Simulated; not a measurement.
**Calculated with an electronic-structure code: Rb₂ReC₆, settings compared**

Launch command:

```bash
dft run input.yaml --threads 1 --pin off --max-ram 2560MiB --backend cpu --events-out ev --progress --plain --runs-dir out
```

The input file (plane waves):

```yaml
crystal:
  lattice:
    - [2.845374, 4.928329, 0.0]
    - [-2.845374, 4.928329, 0.0]
    - [0.0, 0.0, 4.480066]
  atoms:
    - { symbol: Re, position: [0.0, 0.0, 0.0] }
    - { symbol: C, position: [0.3151, 0.8425, 0.2231] }
    - { symbol: C, position: [0.8424, 0.3151, 0.2231] }
    - { symbol: C, position: [0.8425, 0.8424, 0.2231] }
    - { symbol: C, position: [0.1576, 0.1575, 0.7769] }
    - { symbol: C, position: [0.1575, 0.6849, 0.7769] }
    - { symbol: C, position: [0.6849, 0.1576, 0.7769] }
    - { symbol: Rb, position: [0.3333, 0.3334, 0.2971] }
    - { symbol: Rb, position: [0.6667, 0.6666, 0.7029] }
  symmetry: { tolerance: 0.0003 }
kpoints:
  mp_grid: { grid: [4, 4, 4], shift: [0, 0, 0] }
magnetization:
  spin_polarized: false
scf:
  occupations: { method: fermi_dirac }
hamiltonian:
  pseudopotentials: { kind: paw }
  xc: r2scan
total_charge: 1
basis:
  ecutwfc: 500
output:
  forces: true
  stress: true
  eigenvalues: true
  write_density: true
  write_potential: true
  elf: true
  volumetric_format: npy
```

Origin of the cell: a known structure type with other elements, at an estimated volume, so it need not be a known compound.

The smearing width isn't typed, so it takes its default of 0.1 eV.

Output of this run (shortened):

```
Warning: the atoms were moved onto the symmetric positions of the space group found under crystal.symmetry.tolerance 3.0e-4 (fractional; no operation is sought that the atoms, as they stand i […]
Pseudopotentials: kind: paw
Pseudopotential: Re, paw, valence charge 15, recommended cutoff 500 eV (meta_gga), Re.paw
Pseudopotential: C, paw, valence charge 4, recommended cutoff 500 eV (meta_gga), C.paw
Pseudopotential: Rb, paw, valence charge 9, recommended cutoff 500 eV (meta_gga), Rb.paw
Functional definition: r2SCAN
  exchange = r2scan_x(k0 = k0, k1 = k1, a1 = a1)
  correlation = r2scan_c
Crystal: 9 atoms, lattice volume = 125.647 Å³
Basis set: ecut = 500 eV, 3227 PW (Γ), exchange–correlation on 180×180×144 points (64 copies of the dense FFT grid, shifted against one another)
Bands: 37, of which v1, the nominal top of the filled ones, is band 28 counted from 1 (27 counted from 0)
[… 12 lines left out …]
Initial density: superposition of atomic densities (neutral atoms scaled as one to the charged cell's electrons: chi_scale 0, normalization atom), corrected by the library's trained network
Functional: x = r2scan, c = r2scan; τ floored in thin density (d = 2e-4 eV/Å³)
SCF iter   1: F=—  HF=-18929.303914 eV  Δρ=4.42e-2  dr2=4.71e0  dr2_τ=1.27e0
SCF iter   2: F=—  HF=-18928.363311 eV  Δρ=9.98e-3  dr2=2.35e-1  dr2_τ=2.16e-1
SCF iter   3: F=—  HF=-18928.339553 eV  Δρ=4.86e-3  dr2=5.01e-2  dr2_τ=1.02e-3
SCF iter   4: F=—  HF=-18928.333412 eV  Δρ=1.35e-3  dr2=2.24e-3  dr2_τ=1.53e-4
SCF iter   5: F=—  HF=-18928.333894 eV  Δρ=4.71e-4  dr2=4.66e-4  dr2_τ=9.30e-5
SCF iter   6: F=—  HF=-18928.333865 eV  Δρ=9.84e-5  dr2=1.65e-5  dr2_τ=3.87e-7
SCF iter   7: F=—  HF=-18928.333962 eV  Δρ=2.70e-5  dr2=1.22e-6  dr2_τ=1.74e-7
SCF iter   8: F=-18928.333962 eV  HF=-18928.333962 eV  Δρ=6.38e-6  dr2=6.32e-8  dr2_τ=2.32e-8
SCF 1 converged in 8 iterations: F = -18928.333962 eV  dr2 = 6.32e-8
SCF converged after 8 iterations
Free energy (F): -18928.333962 eV
Harris-Foulkes:  -18928.333962 eV  (|F-HF|=1.63e-8)
Internal energy: -18928.221816 eV  (E = F + TS)
E sigma→0 (E₀):  -18928.277889 eV
Entropy (-TS):   -0.112146 eV (-12.461 meV/atom)
Fermi energy:    8.201074 eV
--- Per-component energies (eV) ---
  E_band       = -360.766110
  E_kinetic    = 1417.676344
  E_local      = -3223.113861  (includes V_loc(G=0)·N_el)
  E_nonlocal   = 560.848543
  E_hartree    = 1042.872462
  E_xc         = -904.119472
  E_vxc        = -1009.883096  (∫ρ·V_xc dr)
  E_paw        = -14554.763229  (= ΣΔE_a)
  E_vpaw       = -245.514930  (= ΣTr[D̂ρ^β])
  E_aug_tail   = -0.000028  (compensation charges beyond the density's cutoff)
  E_vtau       = 53.485096  (kinetic-family band-sum trace: ∫τ·v_τ [+ j·A + Jᵃ·Aᵃ] dr)
  E_ewald      = -3266.709208
  E_core_change = -0.913368  (= ΣΔE_core)
  E_smearing   = -0.112146  (= −TS)
  E_deformation_potential = 17.291264  (in the stress; not in F)
  Σ components = -18928.333962   (vs F -18928.333962, Δ=0.00e0)
--- Forces (eV/Å), atoms counted from 1 ---
[… 4 lines left out …]
  atom   5  C     -0.000000     3.353168    -1.553630
  atom   6  C      2.903929    -1.676584    -1.553630
  atom   7  C     -2.903929    -1.676584    -1.553630
  atom   8  Rb    -0.000000     0.000000    -0.193616
  atom   9  Rb     0.000000    -0.000000     0.193616
  max |Σ_I F_I| component: 1.55e-15 eV/Å
--- Stress (GPa, compression-positive) ---
       40.341451      -0.000000       0.000000
        0.000000      40.341451      -0.000000
        0.000000       0.000000      28.480180
  P = ⅓ Tr σ = 36.3877 GPa (363.877 kbar)
```

The same input was run again with these changes:

1. `scf.lower_state_search` default → light
2. `magnetization` { spin_polarized: false } → { spin_polarized: true } (starts: ferro); typed moments: Re1 3, C2 1, C3 1, C4 2, C5 3, C6 2, C7 3, Rb8 2, Rb9 1
3. `kpoints.mp_grid.grid` [4, 4, 4] → [5, 5, 5]
4. `total_charge` 1 → 2

```csv
run,end,SCF iterations,P (GPa),max force component (eV/Å),moment (μB),ΔE(σ→0) (meV/atom)
base,converged,8,–,3.353,–,0
1,converged,8,–,3.353,–,0.00
2,cut by time,52,–,–,–,–
3,converged,8,–,3.331,–,-0.65
4,converged,9,–,3.413,–,–
```

Energies are compared only where functional, datasets, charge and starting cell are the same.

Caveats of the base run: charged cell with a uniform background, whose pressure depends on convention; no moments, though an odd count or open d shells may carry them; no spin-orbit coupling, though heavy elements are present; the given cell is far from equilibrium, with atoms too close or a volume far off; the k mesh is coarse if the cell is a metal.

The base run took 9.1 s of wall time on 1 CPU thread(s) of a shared host, from the program's own first density.
